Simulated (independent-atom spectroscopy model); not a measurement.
Model calculation of the specular X-ray reflectivity by Parratt recursion with Névot-Croce roughness and Henke factors; no beam divergence or background; θ is the grazing angle of incidence, not 2θ. Photon energy 6930.3 eV (λ = 1.7890 Å).

Problem. A film of TiO₂ lies on Si (density 2.33 g/cm³, roughness 0.58 nm). What thickness, density and surface roughness give this curve?

```
θ (°)  log₁₀ R
 0.08    -0.01
 0.11    -0.02
 0.14    -0.03
 0.17    -0.04
  0.2    -0.04
 0.23    -0.06
 0.26    -0.08
 0.29    -0.11
 0.32    -0.21
 0.35    -0.76
 0.38    -0.84
 0.41    -1.31
 0.44    -1.53
 0.47    -1.41
  0.5    -1.84
 0.53    -2.17
 0.56    -1.88
 0.59    -2.03
 0.62    -2.60
 0.65    -2.52
 0.68    -2.29
 0.71    -2.51
 0.74    -3.10
 0.77    -2.90
  0.8    -2.67
 0.83    -2.87
 0.86    -3.48
 0.89    -3.33
 0.92    -3.03
 0.95    -3.17
 0.98    -3.75
 1.01    -3.80
 1.04    -3.39
 1.07    -3.43
  1.1    -3.93
 1.13    -4.33
 1.16    -3.77
 1.19    -3.69
 1.22    -4.07
 1.25    -4.85
 1.28    -4.21
 1.31    -3.98
 1.34    -4.21
 1.37    -5.05
  1.4    -4.74
 1.43    -4.30
 1.46    -4.38
 1.49    -5.01
 1.52    -5.47
 1.55    -4.69
```

Solution. The curve was made with thickness 38.3 nm, density 4 g/cm³ and roughness 0.85 nm. In a fit the fringe spacing fixes the thickness, the fringe contrast, and the critical angle where the film's is the higher one, the density, and the decay at high angle the roughness. Three successive clear minima on this grid, from 1.25° to 1.52°, give λ/(2Δsin θ) ≈ 38 nm without a refraction correction.
